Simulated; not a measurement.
ZnSiP2:
```xyz
8
Lattice="-2.7014 2.7014 5.2323 2.7014 -2.7014 5.2323 2.7014 2.7014 -5.2323" Properties=species:S:1:pos:R:3 pbc="T T T"
Zn     0.0000     2.7014     2.6162
Zn     0.0000     0.0000     0.0000
Si     2.7014     0.0000     2.6162
Si     0.0000     0.0000     5.2323
P      1.3507     1.4582    -1.3081
P      1.3507     1.2432     3.9243
P      3.9446     1.3507     1.3081
P     -1.2432     1.3507     6.5404
```

Relaxed with HSE06. Special points in fractions of this cell's reciprocal vectors: Γ (0.000, 0.000, 0.000); X (0.000, 0.000, 0.500); P (0.250, 0.250, 0.250); N (0.000, 0.500, 0.000); M (0.500, 0.500, -0.500); S (0.317, 0.683, -0.317); S0 (-0.317, 0.317, 0.317); R (-0.133, 0.133, 0.500); G (0.500, 0.500, -0.133).

Q: List the band energies nearest the valence-band maximum at these points for HSE06 in a plane-wave PAW code.

A: In eV from the valence-band maximum; about four levels below and three above (degenerate sets whole), none deeper than 8.9 eV; points with the same levels are listed once.

| k | below | above |
|---|---|---|
| Γ | -2.47 -2.47 -0.14 -0.14 0.00 | 2.00 2.70 3.59 |
| X | -1.11 -1.11 -0.59 -0.59 | 2.85 2.85 4.06 4.06 |
| P | -1.11 -1.11 -0.95 -0.95 | 3.54 3.54 3.88 3.88 |
| N | -2.24 -1.83 -1.47 -0.80 | 3.60 3.76 3.87 |
| M | -2.02 -2.02 -1.17 -1.17 | 2.26 2.26 2.50 2.50 |
| S | -2.33 -2.15 -1.05 -0.58 | 2.42 3.70 3.83 |
| R | -1.22 -1.22 -0.92 -0.92 | 3.16 3.16 4.42 4.42 |

Space group I-42d (chalcopyrite). The HSE06 relaxation kept the symmetry of its start. The hybrid was solved on a coarse mesh, the path and, where they were found, the r²SCAN edge points; its band edges are the extreme levels among these.

Potentials: the later of the program's two PAW sets.
